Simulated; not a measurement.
The slice is one period of a {100} plane through atoms; its size isn't given.

All values below come from PBE (plane waves to 420 eV, PAW, scalar-relativistic). Near the nuclei the fields are pseudised (PAW); where an atom keeps semicore shells as valence, they peak there.

```
|6666665321000000000123566666|
|6666654321000000000123456666|
|6666654321100000001123456666|
|6666543221111111111122345666|
|6655443221122222221122344556|
|5544332222222232222222233445|
|3333222222333333333222222333|
|2222222223344444443322222222|
|1111112233455666554332211111|
|0001112334567777765433211100|
|0000122345678888876543221000|
|0000122345789999987543221000|
|0000122346789999987643221000|
|0000123346789999987643321000|
|0000122346789999987643221000|
|0000122345789999987543221000|
|0000122345678888876543221000|
|0001112334567777765433211100|
|1111112233455666554332211111|
|2222222223344444443322222222|
|3333222222333333333222222333|
|5544332222222232222222233445|
|6655443221122222221122344556|
|6666543221111111111122345666|
|6666654321100000001123456666|
|6666654321000000000123456666|
|6666665321000000000123566666|
|6666665321000000000123566666|
```
Scale: ten equal steps from -1.25 (start of '0') to 0.92 (end of '9'), in the order '0123456789'. Values: log₁₀ of the valence density in e/Å³. The map has 28 points along u (one character each, u = 0 at the left) and 28 along v (v = 0 in the bottom row). The scale is logarithmic, as a density can span decades between atoms and voids.

```
|xxx#@@%+.    ...    .+%@@#xx|
|xxx%@@%=.  ..:::..  .=%@@%xx|
|*#%@@@#-. .:-===-:. .-#@@@%#|
|@@@@@%+:..:=+++++=:..:+%@@@@|
|@@@@%*-..:=+*****+=:..-*%@@@|
|@%%#+-::-=+***+***+=-::-+#%%|
|*+=-:.:-=+++++++++++=-:.:-=+|
|:.....-=+++=======+++=-.....|
|    .:=+++=========+++=:.   |
|   .:=+++====---====+++=:.  |
|  .:=+*+===-:...:-===+*+=:. |
|  .-+**+===:xxxxx:===+**+-. |
|..:=+**+==-.xxxxx.-==+**+=:.|
|..:=+*++==-.xxxxx.-==++*+=:.|
|..:=+**+==-.xxxxx.-==+**+=:.|
|  .-+**+===:xxxxx:===+**+-. |
|  .:=+*+===-:...:-===+*+=:. |
|   .:=+++====---====+++=:.  |
|    .:=+++=========+++=:.   |
|:.....-=+++=======+++=-.....|
|*+=-:.:-=+++++++++++=-:.:-=+|
|@%%#+-::-=+***+***+=-::-+#%%|
|@@@@%*-..:=+*****+=:..-*%@@@|
|@@@@@%+:..:=+++++=:..:+%@@@@|
|*#%@@@#-. .:-===-:. .-#@@@%#|
|xxx%@@%=.  ..:::..  .=%@@%xx|
|xxx#@@%+.    ...    .+%@@#xx|
|xxx*@@@*:    ...    :*@@@*xx|
```
Scale: ten equal steps from 0.06 (start of ' ') to 0.85 (end of '@'), in the order ' .:-=+*#%@'. Values: electron localisation function (ELF). The map has 28 points along u (one character each, u = 0 at the left) and 28 along v (v = 0 in the bottom row). Points within 0.5 Å of a nucleus are blanked (x), as the pseudised field means little there.

Q: Which relaxed crystal do these maps come from?
A. YN (rock salt)
B. LaBi (rock salt)
C. SnTe (rock salt)
D. MgS (rock salt)

A: B, LaBi (rock salt). Atoms on the slice: La at (0.00, 0.00); Bi at (0.50, 0.50)

All were relaxed with their symmetry unable to fall. LaBi is run without spin polarisation. Spin-orbit coupling is left out. YN is run without spin polarisation.
